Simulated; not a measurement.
## Sb structure problem

```
CELL_PARAMETERS angstrom
     -4.04681     4.04681     4.04681
      4.04681    -4.04681     4.04681
      4.04681     4.04681    -4.04681
ATOMIC_POSITIONS crystal
  Sb 0.00000 0.25000 0.50000
  Sb 0.25000 0.50000 0.00000
  Sb 0.50000 0.00000 0.25000
  Sb 0.25000 0.25000 0.25000
```

Q: Compute the reciprocal basis b1, b2, b3 (a_i·b_j = 2π δ_ij).

A: rows in 1/Å:
```
0.0000  0.7763  0.7763
0.7763  0.0000  0.7763
0.7763  0.7763  0.0000
```

Zone volume 0.9357 Å⁻³.

Q: Reduce the Γ-centred 6×6×6 Monkhorst–Pack mesh by symmetry and time reversal: how many points are left?

A: 16 of 216.

Q: Which high-symmetry points and path would a band plot use?

A: One answer among several that fit: the path of Hinuma et al. (seekpath, lattice type cI1): Γ–H, H–N, N–Γ, Γ–P, P–H, P–N.

| point | k1 | k2 | k3 |
|---|---|---|---|
| Γ | 0.0000 | 0.0000 | 0.0000 |
| H | 0.5000 | -0.5000 | 0.5000 |
| N | 0.0000 | 0.0000 | 0.5000 |
| P | 0.2500 | 0.2500 | 0.2500 |

The structure was relaxed: PBE, not spin-polarised, no dispersion term. These elements were put into this structure type; it need not be a real phase. (spglib and pymatgen; tolerance 0.01 Å.)
